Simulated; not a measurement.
All numbers below come from DFT PBE, scalar-relativistic, plane waves, PAW. Plane waves to 420 eV, a 12×12×6 mesh through Γ for the 4-atom cell and 0.10 eV Gaussian smearing; no spin polarisation.

The zero of energy is the elements' standard structures at the same level; no fitted shifts are applied.

**Question.** Find a candidate hexagonal metal with formula YI, with a formation energy near −0.69 eV/atom and about 34 Å³ per atom, in a cell of 4 atoms.

**Answer.** YI, space group P6_3mc (No. 186). Y is surrounded by 4 I at 3.09–3.14 Å and 6 Y at 3.87 Å; I has 4 Y at 3.09–3.14 Å and 6 I at 3.87 Å.

```cif
data_structure
_symmetry_space_group_name_H-M 'P 1'
_symmetry_Int_Tables_number 1
_cell_length_a 3.8671
_cell_length_b 3.8671
_cell_length_c 10.6060
_cell_angle_alpha 90.000
_cell_angle_beta 90.000
_cell_angle_gamma 120.000
_cell_volume 137.36
loop_
_atom_site_label
_atom_site_type_symbol
_atom_site_fract_x
_atom_site_fract_y
_atom_site_fract_z
_atom_site_occupancy
Y1 Y 0.33333 0.66667 0.04087 1
Y2 Y 0.66667 0.33333 0.54087 1
I1 I 0.33333 0.66667 0.33227 1
I2 I 0.66667 0.33333 0.83227 1
```

| Item | Value |
| --- | --- |
| Volume per atom | 34.34 Å³ |
| Density | 5.22 g/cm³ |
| Energy over the elements | −0.69 eV/atom |
| Gap on the 12×12×6 mesh of the 4-atom cell | 0 eV (a metal) |

The cell was found from a structure generator's guess, not taken from experiment. The answer needn't be unique; the calculation gave this one.

Spin–orbit coupling, which can matter for I, is left out. The reference form of I is held partly by dispersion forces, which this level lacks. A structure relaxed within its symmetry needn't be a true minimum.

Wall times with 4 atoms in the input, where recorded: PBE single point, 4.2 s; PBE cell relaxation (2 runs), 32 s to 5.3 min each. They ran on one thread of Intel Xeon 6975P-C (Granite Rapids). Launch command: `dft run input.yaml --threads 1 --pin off --max-ram 2048MiB --backend cpu --events-out ev --progress --plain --runs-dir out`. Each time covers all that its run computed. The hosts were shared with other jobs. The program was a development build.
